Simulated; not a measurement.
## How far is this Ca₄Zn₃ from the hull?

Method: DFT PBE, scalar-relativistic, plane waves, PAW. Settings: cutoff 420 eV, Γ-centred meshes spaced at most about 0.3 Å⁻¹, and about 0.25 Å⁻¹ or finer for metals (2π included), Gaussian smearing. No spin polarisation.

The zero of energy is the elements' standard structures at the same level; no fitted shifts are applied.

These are static total energies at zero pressure.

The competitors are the elements and 8 reference phases of this chemical system (from databases or known types: Ca3Zn, Ca4Zn51, Ca5Zn3, CaZn, CaZn11, CaZn2, CaZn3, CaZn5), relaxed at the same level; other known phases may be missing.

The candidate was reached from: W3N4 type (Pm-3m).

```
CELL_PARAMETERS angstrom
6.08728 0.00000 0.00000
0.00000 6.08728 0.00000
0.00000 0.00000 6.08728
ATOMIC_POSITIONS crystal
Ca 0.50000 0.50000 0.50000
Ca 0.50000 0.00000 0.00000
Ca 0.00000 0.50000 0.00000
Ca 0.00000 0.00000 0.50000
Zn 0.50000 0.50000 0.00000
Zn 0.00000 0.50000 0.50000
Zn 0.50000 0.00000 0.50000
```

Question: Is it stable, and against what?

Answer: Not stable. Its formation energy is -0.050 eV/atom. The lowest competing mixture at this composition is this:

```csv
phase,space group,source,share of atoms,ΔE_f (eV/atom)
CaZn,Cmcm (No. 63),Materials Project,0.4286,-0.248
Ca5Zn3,I4/mcm (No. 140),Materials Project,0.5714,-0.197
```

The mixture lies at -0.219 eV/atom, and the candidate lies 169 meV/atom above it. The candidate matches no cell in the subsets of the Crystallography Open Database and the Materials Project at hand. It is metastable at best. Whether it is a true minimum wasn't tested by phonons.
